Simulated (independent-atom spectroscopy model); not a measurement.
X-ray reflectivity of IrO₂ / MgO

Model calculation of the specular X-ray reflectivity by Parratt recursion with Névot-Croce roughness and Henke factors; no beam divergence or background; θ is the grazing angle of incidence, not 2θ. Photon energy 8047.8 eV; layers from the top.

```
layer  density (g/cm³)  thickness (nm)  roughness of its top (nm)
 IrO₂            10.75            15.7                       0.82
  MgO             3.58       substrate                       0.79
```

(θ (°), log₁₀ R): (0.100, -0.02), (0.150, -0.03), (0.200, -0.04), (0.250, -0.05), (0.300, -0.07), (0.350, -0.11), (0.400, -0.20), (0.450, -0.51), (0.500, -1.50), (0.550, -1.35), (0.600, -1.36), (0.650, -1.82), (0.700, -2.70), (0.750, -2.35), (0.800, -2.16), (0.850, -2.35), (0.900, -2.91), (0.950, -3.65), (1.000, -3.12), (1.050, -2.95), (1.100, -3.11), (1.150, -3.61), (1.200, -4.47), (1.250, -3.99), (1.300, -3.73), (1.350, -3.81), (1.400, -4.19), (1.450, -5.03), (1.500, -5.00), (1.550, -4.56), (1.600, -4.53), (1.650, -4.79), (1.700, -5.42), (1.750, -6.20), (1.800, -5.50), (1.850, -5.32), (1.900, -5.46), (1.950, -5.90), (2.000, -6.92), (2.050, -6.65), (2.100, -6.23), (2.150, -6.23), (2.200, -6.52), (2.250, -7.21), (2.300, -8.17), (2.350, -7.30), (2.400, -7.12), (2.450, -7.27), (2.500, -7.73), (2.550, -8.84)

The reflectivity stays below one half from 0.45° on. Away from its ends the grid shows 8 minima deeper than 0.02 in log₁₀ R, and log₁₀ R is -8.8 at 2.55°.
